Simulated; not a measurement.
Relaxed CsPbF3 (cubic perovskite):

```
CELL_PARAMETERS angstrom
      4.83343     0.00000     0.00000
      0.00000     4.83343     0.00000
      0.00000     0.00000     4.83343
ATOMIC_POSITIONS crystal
  Cs 0.50000 0.50000 0.50000
  Pb 0.00000 0.00000 0.00000
  F  0.00000 0.50000 0.00000
  F  0.50000 0.00000 0.00000
  F  0.00000 0.00000 0.50000
```

In each cell atom 1 (Cs, nearest neighbour F at 3.418 Å; its periodic images, 4.8 Å or more away, move with it) moves by s·(0.000, 0.000, 1.000) (along Cartesian z), the rest being held.

Method: r2SCAN (plane waves to 500 eV, PAW, scalar-relativistic). k mesh 6×6×6 (Γ-centred), Fermi-Dirac smearing 0.05 eV. Energies are smeared free energies. CsPbF3 was relaxed with its symmetry unable to fall. Spin-orbit coupling is left out, though Pb is heavy. The zero of ΔE is the undisplaced structure.

```csv
s (Å),ΔE (meV/cell)
-0.340,withheld
-0.272,24.3
-0.204,13.4
-0.136,5.9
-0.068,1.5
0.000,0.0
0.068,1.5
0.136,5.9
0.204,13.4
0.272,24.3
0.340,withheld
```

Problem. Fit an even polynomial form (powers 2, 4) to the given rows and predict ΔE at s = 0.340.

Solution. Least squares on the 9 given rows: ΔE = (314.9)·s² + (182.5)·s⁴, in meV/cell with s in Å; root-mean-square residual 0.02 meV/cell. At 0.340 the fit gives 38.8 meV/cell; the calculation gives 39.0 meV/cell, so the extrapolation is off by -0.2 (-0.5 %). The quadratic term alone would give 36.4 meV/cell.

(For displaced atoms, the force is minus the slope of the energy, and its curvature is a force constant, which sets phonon frequencies.)
